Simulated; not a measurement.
ScSi (CsCl type), relaxed and computed with several functionals (plane waves, PAW).

| functional | a (Å) | ΔH_f (eV/atom) | B₀ by P(V) fit (GPa) |
|---|---|---|---|
| r²SCAN | 3.322 | -0.39 | 87.8 |
| PBEsol | 3.282 | -0.48 | 91.7 |
| PBE | 3.320 | -0.41 | 85.6 |

Constructed cells (a structure type filled with these elements, in neither database checked): ScSi, CsCl type. Unstable at this level: ScSi, CsCl type with r²SCAN; ScSi, CsCl type with PBEsol. All cells were relaxed under the symmetry of their starts (and spin orders); stability against distortions was not tested throughout. Rows with no word on spin ran without spin polarisation.

Potentials: the earlier of the program's two PAW sets. The files were generated under PBE; for other functionals the program regenerates the frozen cores, and for LDA and PBEsol the local potential too.

The program is a plane-wave DFT code.

Formation energies count from the lowest solids of the elements computed at the same level, not from gases.
